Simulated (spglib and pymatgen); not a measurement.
RbCl in Pm-3m

```cif
data_ClRb
_chemical_formula_sum 'Rb1 Cl1'
_space_group_name_H-M_alt 'Pm-3m'
_space_group_IT_number 221
_space_group_name_Hall '-P 4 2 3'
_cell_length_a 3.93597
_cell_length_b 3.93597
_cell_length_c 3.93597
_cell_angle_alpha 90.000
_cell_angle_beta 90.000
_cell_angle_gamma 90.000
loop_
_atom_site_label
_atom_site_type_symbol
_atom_site_symmetry_multiplicity
_atom_site_Wyckoff_symbol
_atom_site_fract_x
_atom_site_fract_y
_atom_site_fract_z
_atom_site_occupancy
Rb1 Rb 1 a 0.00000 0.00000 0.00000 1
Cl1 Cl 1 b 0.50000 0.50000 0.50000 1
```

Problem. Do the factor-group analysis of the Γ-point phonons.

Solution. Point group m-3m, 2 atoms in the primitive cell, 6 modes. Γ = 2T1u. Acoustic: T1u. IR active: T1u. Raman active: none. Silent: none. (Labels as in phonopy's character tables, standard setting.)

Structure: Materials Project mp-23299, relaxed with DFT. By spglib and pymatgen, symprec 0.01 Å.
